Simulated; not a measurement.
## RaS, relaxed from a CuPt-type start to space group Fm-3m (read at 0.02 Å)

Level of theory: DFT, r²SCAN, scalar-relativistic, no spin polarisation; plane waves to 600 eV with PAW datasets, Γ-centred 6×6×6 mesh, 0.05 eV Gaussian smearing. The datasets are the program's generated set soft_2.

```
CELL_PARAMETERS angstrom
2.33888 1.35036 3.82628
-2.33888 1.35036 3.82628
0.00000 -2.70071 3.82628
ATOMIC_POSITIONS crystal
Ra 0.50000 0.50000 0.50000
S 0.00000 0.00000 0.00000
```

This is a trial structure: the heavier alkaline earths' oxides and chalcogenides take the rock-salt structure.

The cell is relaxed to zero pressure at this level.

The cell has space group Fm-3m (read at 0.01 Å). In it the stress is 0.08, 0.08, 0.02, 0.00, 0.00, 0.00 GPa and the largest force component 0.000 eV/Å. Each change below starts from this cell, without further relaxation. Stress is in GPa, positive in compression, in the order xx, yy, zz, yz, xz, xy; energies are counted from the cell above.

Task: What happens when atom 2 (S) is moved by 0.05 Å along y?

Result: The energy changes by 2.3 meV per cell, and the force on it along the shift is -0.093 eV/Å (−F/u = 1.85 eV/Å²). Stress: 0.08, 0.10, 0.04, 0.03, 0.00, 0.00.
```tsv
atom	Fx (eV/Å)	Fy	Fz
Ra1	0.000	0.093	0.000
S2	0.000	-0.093	0.000
```
In a harmonic crystal the energy would rise by −½F·u = ½ × 1.85 × 0.05² eV = 2.3 meV, which matches.

Task: What stress follows from an engineering strain of 1 % in yy, atoms carried along?

Result: -0.15, -0.61, -0.27, -0.09, 0.00, 0.00 GPa; the energy changes by 1.2 meV per cell.
The change of the stress over the strain gives a clamped-atom stiffness of about 68 GPa for this component, a secant value that lies under the elastic constant in tension and over it in compression, by several per cent for each per cent of strain.
In a harmonic crystal the energy would rise by V(½Cε² − σ₀ε), with σ₀ the stress of the unstrained cell, = 1.2 meV, which matches.

Task: All atoms and the cell are disturbed at random:
```xyz
2
Lattice="2.3404 1.3175 3.8266 -2.3450 1.3633 3.8133 0.0374 -2.7635 3.8492" Properties=species:S:1:pos:R:3 pbc="T T T"
Ra    0.0698   -0.0304    5.8668
S    -0.0534   -0.0109   -0.1222
```
Give the energy change, the stress and the forces.

Result: 64.0 meV per cell; stress 0.10, 0.00, -0.12, 0.32, 0.14, 0.00 GPa. The gap on the mesh goes from 2.78 eV to 2.93 eV.
```tsv
atom	Fx (eV/Å)	Fy	Fz
Ra1	-0.159	-0.064	-0.421
S2	0.159	0.064	0.421
```

Kohn–Sham gaps of semilocal functionals lie under measured ones, often by a third or more. For elements this heavy, spin–orbit coupling would shift levels and gaps; it isn't included here.

Timing: 4 timed runs behind this (r2SCAN single point; inputs of 2 atoms) took 12 to 28 s of wall time each, on 2 threads of Arm Neoverse V1. Launch command: `dft run input.yaml --threads 2 --pin off --max-ram 3072MiB --backend cpu --events-out ev --progress --plain --runs-dir out`. The hosts were shared with other jobs. The program was a development build.
